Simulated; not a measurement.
An input:

Input:
```yaml
crystal:
  lattice:
    - [-2.6798726119, 2.6798726119, 5.3253090162]
    - [2.6798726119, -2.6798726119, 5.3253090162]
    - [2.6798726119, 2.6798726119, -5.3253090162]
  atoms:
    - { symbol: Cu, position: [0.0, 0.0, 0.0] }
    - { symbol: Cu, position: [0.75, 0.25, 0.5] }
    - { symbol: Zn, position: [0.25, 0.75, 0.5] }
    - { symbol: Ge, position: [0.5, 0.5, 0.0] }
    - { symbol: S, position: [0.6288050568, 0.6198704444, 0.4951674714] }
    - { symbol: S, position: [0.124702973, 0.1336375854, 0.5048325286] }
    - { symbol: S, position: [0.3801295556, 0.875297027, 0.0089346124] }
    - { symbol: S, position: [0.8663624146, 0.3711949432, 0.9910653876] }
kpoints:
  mp_grid: { grid: [7, 7, 7] }
  band_path:
    path:
      - [[0.0, 0.0, 0.0], [0.0, 0.0, 0.5], [0.25, 0.25, 0.25], [0.0, 0.5, 0.0], [0.0, 0.0, 0.0], [0.5, 0.5, -0.5], [0.3133109283, 0.6866890717, -0.3133109283]]  # Γ-X-P-N-Γ-M-S
      - [[-0.3133109283, 0.3133109283, 0.3133109283], [0.0, 0.0, 0.0]]  # S_0-Γ
      - [[0.0, 0.0, 0.5], [-0.1266218565, 0.1266218565, 0.5]]  # X-R
      - [[0.5, 0.5, -0.1266218565], [0.5, 0.5, -0.5]]  # G-M
      - [VBM, CBM]
    npoints: 12
basis: { xc_grid: 2 }
hamiltonian:
  xc: pbe
  pseudopotentials: { kind: paw }
scf:
  n_extra_bands: 16
  convergence: { dr2_threshold: 0.0000000001 }
  occupations: { method: fixed }
checkpoint: { write: static.run }
output:
  forces: true
  stress: true
  eigenvalues: true
  cutoff_correction: 700 eV
  dos:
    e_range: [-15.0, 12.0]
    de: 0.05
    nscf_kmesh: { grid: [11, 11, 11] }
    projected: { site_lists: { cell: [Cu, Ge, S, Zn] } }
```

Problem. How many symmetry operations and irreducible k-points will the run report?

Solution. 4 operations, 52 of 343 k-points.

Problem. With a cutoff of 420 eV, how many plane waves at Γ?

Solution. 2969.

It took very roughly 4 core-minutes on shared server cores.

Space group I-4. Symmetry was held in the PBE relaxation. The run is not spin-polarised.

Potentials: the later of the program's two PAW sets.

The program is a plane-wave DFT code.
